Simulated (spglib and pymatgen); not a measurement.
```cif
data_Si4Sr4
_chemical_formula_sum 'Sr4 Si4'
_space_group_name_H-M_alt 'Cmcm'
_space_group_IT_number 63
_space_group_name_Hall '-C 2c 2'
_cell_length_a 4.82879
_cell_length_b 11.31904
_cell_length_c 4.05582
_cell_angle_alpha 90.000
_cell_angle_beta 90.000
_cell_angle_gamma 90.000
loop_
_atom_site_label
_atom_site_type_symbol
_atom_site_symmetry_multiplicity
_atom_site_Wyckoff_symbol
_atom_site_fract_x
_atom_site_fract_y
_atom_site_fract_z
_atom_site_occupancy
Sr1 Sr 4 c 0.00000 0.63871 0.25000 1
Si1 Si 4 c 0.00000 0.06371 0.75000 1
```

Question: Compute the powder pattern for neutron radiation (λ = 1.5401 Å).

Answer: Simulated powder pattern, neutron, λ = 1.5401 Å (kinematic, ideal powder, no thermal factors, coherent scattering alone; the 30 strongest lines at most, above 1 %, up to 2θ = 90°):

| 2θ (°) | I/Imax (%) | hkl |
|---|---|---|
| 27.02 | 19 | (021) |
| 29.80 | 100 | (111) |
| 30.02 | 58 | (130) |
| 31.58 | 21 | (040) |
| 37.20 | 42 | (200) |
| 37.46 | 73 | (131) |
| 38.76 | 27 | (041) |
| 44.63 | 31 | (002) |
| 46.57 | 14 | (221) |
| 49.58 | 19 | (240) |
| 53.51 | 29 | (061) |
| 54.73 | 40 | (132) |
| 54.81 | 30 | (241) |
| 55.70 | 15 | (042) |
| 59.46 | 38 | (202) |
| 60.29 | 35 | (170) |
| 62.56 | 28 | (311) |
| 62.68 | 16 | (330) |
| 66.97 | 41 | (261) |
| 67.24 | 28 | (331) |
| 68.90 | 22 | (242) |
| 73.08 | 22 | (113) |
| 77.47 | 23 | (133) |
| 78.04 | 50 | (172) |
| 79.27 | 13 | (400) |
| 80.18 | 24 | (332) |
| 82.69 | 11 | (191) |
| 84.91 | 23 | (370) |
| 88.97 | 15 | (063) |
| 89.87 | 11 | (0 10 1) |

Structure: Materials Project mp-2661, relaxed with DFT. Analysis: spglib and pymatgen, 0.01 Å.
